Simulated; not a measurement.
GeS in space group Pnma (No. 62; Ge on 4c, S on 4c) at seven volumes, the unnamed program at the r²SCAN level (PAW), shape and atoms relaxed at each. One row is withheld.

```tsv
V (Å³/atom)	P (GPa)
19.915	2.82
20.572	1.61
21.228	0.70
21.885	0.00
22.541	-0.52
23.198	-0.87
23.854	?
```

Question: Fit the shown pressures and predict the withheld one.

Answer: Third-order Birch–Murnaghan: P = (3/2)B₀(x^(7/2) − x^(5/2))[1 + (3/4)(B′ − 4)(x − 1)] with x = (V₀/V)^(2/3). Least squares on the six rows gives V₀ = 21.885 Å³/atom, B₀ = 19.80 GPa, B′ = 9.14. At V = 23.854, x = 0.9442 and P = -1.13 GPa. The run itself gave -1.12 GPa.

The r²SCAN relaxation kept the symmetry of its start. The volume moved by 57 % from the start of the relaxation.

Potentials: the later of the program's two PAW sets.
